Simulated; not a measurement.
ZnSiN2:
```
ZnSiN2
1.0
    5.28173     0.00000     0.00000
    0.00000     6.30530     0.00000
    0.00000     0.00000     5.06973
Zn Si N
4 4 8
Direct
  0.91578   0.87540   0.99445
  0.08422   0.12460   0.49445
  0.58422   0.37540   0.49445
  0.41578   0.62460   0.99445
  0.57236   0.87486   0.49397
  0.42764   0.12514   0.99397
  0.92764   0.37486   0.99397
  0.07236   0.62514   0.49397
  0.55521   0.90131   0.14844
  0.44479   0.09869   0.64844
  0.94479   0.40131   0.64844
  0.05521   0.59869   0.14844
  0.60814   0.34798   0.08914
  0.39186   0.65202   0.58914
  0.89186   0.84798   0.58914
  0.10814   0.15202   0.08914
```

Relaxed with plane-wave PAW PBE. Indices refer to the conventional cell of Pna2_1, a = 5.282 Å, b = 6.305 Å, c = 5.070 Å, α = β = γ = 90.00°.

Task: Simulate the powder diffraction pattern (Cu Kα, λ = 1.54184 Å; lines above 1 %) up to 2θ = 90°.

Result: Simulated powder pattern, Cu Kα, λ = 1.54184 Å (kinematic, ideal powder, no thermal factors, no anomalous dispersion; the 30 strongest lines at most, above 1 %, up to 2θ = 90°):

```tsv
2θ (°)	d (Å)	I/Imax (%)	hkl
21.95	4.049	14	(110)
22.50	3.951	20	(011)
28.21	3.164	8.2	(111)
33.09	2.707	49	(120)
33.95	2.641	27	(200)
35.41	2.535	58	(002)
36.90	2.436	11	(210)
37.67	2.388	100	(121)
38.43	2.342	43	(201)
41.11	2.196	2.9	(211)
42.05	2.149	13	(112)
46.50	1.953	4.8	(130)
46.79	1.942	6.2	(031)
49.25	1.850	21	(122)
49.87	1.829	10	(202)
52.07	1.756	7.7	(212)
57.29	1.608	4.9	(311)
58.56	1.576	16	(040)
59.78	1.547	3.9	(132)
60.20	1.537	30	(320)
65.07	1.434	33	(123)
65.58	1.423	15	(203)
67.94	1.380	2.9	(232)
69.44	1.354	5.1	(240)
70.33	1.339	14	(042)
71.82	1.314	25	(322)
72.24	1.308	14	(241)
74.22	1.278	8.1	(401)+(133)
74.93	1.267	4.0	(004)
80.43	1.194	4.8	(242)
```

The cell was relaxed with PBE under the symmetry of its start.

Potentials: the earlier of the program's two PAW sets.
